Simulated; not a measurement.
SnS₂:
Space group P-3m1 (No. 164); a = b = 3.669 Å, c = 5.808 Å, α = β = 90.00°, γ = 120.00°

```json
[
 {"atom": "Sn", "site": "1a", "symmetry": "-3m.", "x": "0.0000", "y": "0.0000", "z": "0.0000"},
 {"atom": "S", "site": "2d", "symmetry": "3m.", "x": "0.3333", "y": "0.6667", "z": "0.2545"}
]
```

Relaxed at zero pressure with PBE+D3(BJ) (plane waves, PAW).

The volume is raised by 9 % and shape and atoms relax at that volume. What pressure results, and how do the axes share the change?

-1.3 GPa; a 0.6 %, b 0.6 %, c 7.7 %; the energy rises by 10 meV/atom.

Give the new structure.


Space group P-3m1 (No. 164); a = 3.691 Å, b = 3.691 Å, c = 6.258 Å, α = 90.00°, β = 90.00°, γ = 120.00°

```
atom  site  symmetry       x       y       z
----  ----  --------  ------  ------  ------
Sn      1a      -3m.  0.0000  0.0000  0.0000
S       2d       3m.  0.3333  0.6667  0.2364
```

The phase is kept; no other phase was compared at this pressure.

The PBE+D3(BJ) relaxation kept the symmetry of its start; of distortions, only those at the zone centre were tested. Spin–orbit coupling is left out wherever it is not named.

Potentials: the later of the program's two PAW sets.
